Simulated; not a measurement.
## Is this InGaC6N6 stable against decomposition?

The calculation used DFT PBE, scalar-relativistic, plane waves, PAW. Settings: cutoff 420 eV, Γ-centred meshes spaced at most about 0.3 Å⁻¹ (2π included), Gaussian smearing. No spin polarisation.

The zero of energy is the elements' standard structures at the same level (N₂ as a molecule); no fitted shifts are applied.

These are static total energies at zero pressure. The reference form of C is held partly by dispersion forces, which this level lacks.

The competitors are the elements and 15 reference phases of this chemical system (from databases or known types, among them C2N3, C3N4, CN, GaN, In2C3N6, In3Ga, In3GaN4, InCN2), relaxed at the same level; other known phases may be missing.

The candidate was reached from: cyanide-bridged rock-salt net of two metals, 0 guest cations a cell.

```xyz
14
Lattice="0.0000 5.5321 5.5321 5.5321 0.0000 5.5321 5.5321 5.5321 0.0000" Properties=species:S:1:pos:R:3 pbc="T T T"
In    0.0000    0.0000    0.0000
Ga    5.5321    5.5321    5.5321
C     2.3302    5.5321    5.5321
C     5.5321    2.3302    5.5321
C     5.5321    5.5321    2.3302
C     8.7339    5.5321    5.5321
C     5.5321    8.7339    5.5321
C     5.5321    5.5321    8.7339
N     3.4927    5.5321    5.5321
N     5.5321    3.4927    5.5321
N     5.5321    5.5321    3.4927
N     7.5714    5.5321    5.5321
N     5.5321    7.5714    5.5321
N     5.5321    5.5321    7.5714
```

Task: Is it stable, and against what?

Result: Not stable. Its formation energy is 0.420 eV/atom. The lowest competing mixture at this composition is this:

```tsv
phase	space group	source	share of atoms	ΔE_f (eV/atom)
In	-	element	0.0714	-0.0017
C	-	element	0.4286	-0.0002
N₂ gas	-	element	0.3571	0.000
GaN	P6_3mc (No. 186)	Materials Project	0.1429	-0.443
```

The lowest database cells of In (-0.0017) and C (-0.0002) lie slightly below the reference, hence the non-zero entries.

The mixture lies at -0.064 eV/atom, and the candidate lies 0.48 eV/atom above it. The candidate matches no cell in the subsets of the Crystallography Open Database and the Materials Project at hand. Such a cell could exist only far from equilibrium.
